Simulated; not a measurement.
Is this CsCaF3 structure a true minimum?

The calculation used DFT PBE, scalar-relativistic, plane waves, PAW. Cutoff 420 eV; k points 6×6×6 on the computed 5-atom cell (Γ-centred); Gaussian smearing, width 0.02 eV; no spin polarisation.

The cell below (5 atoms, Pm-3m (No. 221)) is relaxed within its symmetry. It is a trial structure, and others of CsCaF3 can lie lower.

```
CELL_PARAMETERS angstrom
4.57941 0.00000 0.00000
0.00000 4.57941 0.00000
0.00000 0.00000 4.57941
ATOMIC_POSITIONS crystal
Cs 0.00000 0.00000 0.00000
Ca 0.50000 0.50000 0.50000
F 0.50000 0.50000 0.00000
F 0.50000 0.00000 0.50000
F 0.00000 0.50000 0.50000
```

For the test it was strained at random by about 1.5 %, the atoms were moved at random (σ = 0.05 Å), and all was relaxed without symmetry on a coarse k mesh with 0.1 eV smearing.

Question: Does it come back?

Answer: It returns to Pm-3m (No. 221), within 1 meV/atom of the start's energy. So it is a local minimum, stable against the distortions that fit this cell and this draw; softer or longer ones aren't excluded.


Cost: 3 runs of about 0.97 core-minutes in all, on Arm Neoverse V1 (shared hosts).